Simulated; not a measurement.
## How far is this B2W from the hull?

The calculation used DFT PBE, scalar-relativistic, plane waves, PAW. All cells share a 420 eV cutoff and Γ-centred k meshes spaced at most about 0.3 Å⁻¹ (about 0.25 or finer for metals, 2π included). No spin polarisation.

The zero of energy is the elements' standard structures at the same level; no fitted shifts are applied.

These are static total energies at zero pressure. Spin–orbit coupling, which can matter for W, is left out.

The competitors are the elements and 5 reference phases of this chemical system (from databases or known types: B2W, B4W, B5W2, BW, BW2), relaxed at the same level; other known phases may be missing.

The candidate was reached from: random cell.

```cif
data_structure
_symmetry_space_group_name_H-M 'P4/mmm'
_symmetry_Int_Tables_number 123
_cell_length_a 3.0866
_cell_length_b 3.0866
_cell_length_c 3.2529
_cell_angle_alpha 90.000
_cell_angle_beta 90.000
_cell_angle_gamma 90.000
_cell_volume 30.99
loop_
_atom_site_label
_atom_site_type_symbol
_atom_site_symmetry_multiplicity
_atom_site_Wyckoff_symbol
_atom_site_fract_x
_atom_site_fract_y
_atom_site_fract_z
_atom_site_occupancy
B1 B 2 f 0.00000 0.50000 0.00000 1
W1 W 1 b 0.00000 0.00000 0.50000 1
```

Q: Where does it stand against these competitors?

A: Not the lowest form: another structure of the same formula lies lower. Its formation energy is 0.273 eV/atom. The lowest competing phase at this composition is this:

| phase | space group | source | share of atoms | ΔE_f (eV/atom) |
| --- | --- | --- | --- | --- |
| B2W | P6_3/mmc (No. 194) | Materials Project | 1.0000 | -0.338 |

The candidate lies 0.61 eV/atom above this phase. The candidate matches no cell in the subsets of the Crystallography Open Database and the Materials Project at hand. The margin is far too high for a likely synthesis.
